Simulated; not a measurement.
CrS₃Si:
```
CELL_PARAMETERS angstrom
      5.89454     0.00000     0.00000
     -2.94727     5.10482     0.00000
      0.00000     0.00000    33.00000
ATOMIC_POSITIONS crystal
  Si 0.00000 0.00000 0.53355
  Si 0.00000 0.00000 0.46645
  Cr 0.33333 0.66667 0.50000
  S  0.35749 0.35749 0.45274
  S  0.00000 0.64251 0.45274
  S  0.64251 0.00000 0.45274
  Cr 0.66667 0.33333 0.50000
  S  0.64251 0.64251 0.54726
  S  0.00000 0.35749 0.54726
  S  0.35749 0.00000 0.54726
```
The run is spin-polarised; directions of the spins, atom by atom: 0 0 ↑ 0 0 0 ↓ 0 0 0.
The layer is periodic in x and y and isolated along z.

Relaxed with PBE.

### Question
All from plane-wave PAW PBE, unless another level is named. Give the hole effective mass, in the valley at K.

### Answer
1.3 mₑ.

### Question
Predict the band gap.

### Answer
1.57 eV (nearly direct: the direct gap is 1.59 eV).

### Question
Give the ionisation potential (Kohn–Sham).

### Answer
6.05 eV.

Space group P-31m (CrSiTe3-type). The layer was typed in or built on a layer type; whether it exists free-standing was not checked. Symmetry was held in the PBE relaxation, as lowered by the spin order; whether a distortion lowers the energy is not shown. Spin order of the final state: antiferromagnetic, chosen from 4 collinear starts compared on coarse meshes (ties went to the first, and starts can fall back to one state), not a proven ground state. No Hubbard U is applied. Point labels and valley counts follow the cell and symmetry of the run, lower than the named group.

Potentials: the later of the program's two PAW sets.
